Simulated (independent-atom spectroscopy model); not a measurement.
**X-ray reflectivity of MoSe₂ / ZnO / SiO₂ / Zr / Si**

Simulated: specular X-ray reflectivity by Parratt recursion with Névot-Croce roughness and Henke factors; no beam divergence or background; θ is the grazing angle of incidence, not 2θ. Photon energy 8047.8 eV; layers from the top.

| layer | density (g/cm³) | thickness (nm) | roughness of its top (nm) |
| --- | --- | --- | --- |
| MoSe₂ | 5.95 | 10.5 | 0.44 |
| ZnO | 5.51 | 8.82 | 0.96 |
| SiO₂ | 1.91 | 30.4 | 0.65 |
| Zr | 5.67 | 15.5 | 0.79 |
| Si | 2.33 | substrate | 0.33 |

(θ (°), log₁₀ R): (0.070, -0.01), (0.090, -0.01), (0.110, -0.01), (0.130, -0.02), (0.150, -0.02), (0.170, -0.03), (0.190, -0.03), (0.210, -0.03), (0.230, -0.05), (0.250, -0.05), (0.270, -0.06), (0.290, -0.15), (0.310, -0.10), (0.330, -0.18), (0.350, -0.97), (0.370, -0.53), (0.390, -1.42), (0.410, -1.42), (0.430, -1.16), (0.450, -1.01), (0.470, -1.22), (0.490, -1.91), (0.510, -1.32), (0.530, -1.43), (0.550, -2.53), (0.570, -1.91), (0.590, -1.90), (0.610, -2.50), (0.630, -2.02), (0.650, -1.95), (0.670, -2.05), (0.690, -1.99), (0.710, -2.31), (0.730, -5.11), (0.750, -2.47), (0.770, -2.51), (0.790, -5.12), (0.810, -2.45), (0.830, -2.21), (0.850, -2.56), (0.870, -2.92), (0.890, -2.68), (0.910, -2.89), (0.930, -3.25), (0.950, -3.14), (0.970, -3.93), (0.990, -3.40), (1.010, -2.81), (1.030, -3.01), (1.050, -3.97), (1.070, -2.95), (1.090, -2.76), (1.110, -3.17), (1.130, -3.94), (1.150, -3.50), (1.170, -3.80), (1.190, -4.26), (1.210, -3.66), (1.230, -4.03), (1.250, -3.80)

The reflectivity stays below one half from 0.35° on. Away from its ends the grid shows 16 minima deeper than 0.02 in log₁₀ R, and log₁₀ R is -3.8 at 1.25°. Above the critical angle this step would barely resolve the fastest fringes.
